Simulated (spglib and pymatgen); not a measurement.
```cif
data_Mg4S4
_chemical_formula_sum 'Mg4 S4'
_space_group_name_H-M_alt 'Fm-3m'
_space_group_IT_number 225
_space_group_name_Hall '-F 4 2 3'
_cell_length_a 5.20880
_cell_length_b 5.20880
_cell_length_c 5.20880
_cell_angle_alpha 90.000
_cell_angle_beta 90.000
_cell_angle_gamma 90.000
loop_
_atom_site_label
_atom_site_type_symbol
_atom_site_symmetry_multiplicity
_atom_site_Wyckoff_symbol
_atom_site_fract_x
_atom_site_fract_y
_atom_site_fract_z
_atom_site_occupancy
Mg1 Mg 4 a 0.00000 0.00000 0.00000 1
S1 S 4 b 0.50000 0.50000 0.50000 1
```

Task: Treat the ions as point charges Mg +2, S -2: what are the Madelung potentials and the lattice sum per formula unit?

Result: Ewald energy -38.65 eV per MgS (-3729 kJ/mol). Potentials: Mg (4a) -19.32 V, S (4b) 19.32 V (zero of potential: the cell average). This is the point-charge term alone, without repulsion, polarisation or covalency.

The structure is the DFT-relaxed one (GGA, GGA+U or r2SCAN) of Materials Project entry mp-1315. (spglib and pymatgen; tolerance 0.01 Å.)
